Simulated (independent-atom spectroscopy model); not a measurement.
Calculated for a thin film: kinematic factor at the mean atomic weight, Rutherford cross section in the laboratory frame with L'Ecuyer screening, area = atoms × cross section. Energy loss, isotope splitting and nuclear resonances are left out, resolution is ideal, and atoms about as light as the ion give no peak. Conditions: 1 MeV ⁴He ions, scattering angle 170°.

Problem. Which composition gives this spectrum?

```
energy (keV)  relative intensity
         214                0.35
         763                88.4
         896               100.0
```

In this model the signal per atom, relative to the largest, is 0.00532 for the peak at 214, 0.204 for the peak at 763, 1.00 for the peak at 896.

A. Nd₃Co₁₁B₄
B. Nd₂Co₇B₃
C. Nd₃Co₁₃B₂
D. NdCo₄B₄

Solution. C. Assignments: 214 B, 763 Co, 896 Nd. Intensity over signal per atom gives B 0.35/0.00532 ≈ 67, Co 88.4/0.204 ≈ 430, Nd 100.0/1.00 ≈ 100, in the ratio 2 : 13 : 3.
